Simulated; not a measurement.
CdGeAs2:
```
CdGeAs2
1.0
   -2.99042     2.99042     5.64940
    2.99042    -2.99042     5.64940
    2.99042     2.99042    -5.64940
Cd Ge As
2 2 4
Direct
  0.25000   0.75000   0.50000
  0.50000   0.50000   0.00000
  0.00000   0.00000   0.00000
  0.75000   0.25000   0.50000
  0.87500   0.34631   0.97131
  0.65369   0.62500   0.52869
  0.37500   0.90369   0.02869
  0.09631   0.12500   0.47131
```

Relaxed with r²SCAN.

Question: Decompose the optical modes at the zone centre into irreducible representations, and say which are infrared and Raman allowed.

Answer: Point group -42m: Γ_opt = A1 + 2A2 + 3B1 + 3B2 + 6E. Infrared: B2, E. Raman: A1, B1, B2, E.

Question: Assign frequencies (DFPT, plane-wave PAW r²SCAN; without the LO–TO term).

Answer: E 47, B2 70, B1 73, E 94, E 155, A2 182, A1 188, B1 191, E 194, B2 199, A2 203, B1 248, E 249, B2 260, E 262 cm⁻¹.

Subscripts of B labels follow the axes of the standard setting.

Space group I-42d (chalcopyrite). The cell was relaxed with r²SCAN under the symmetry of its start.

Potentials: the later of the program's two PAW sets.
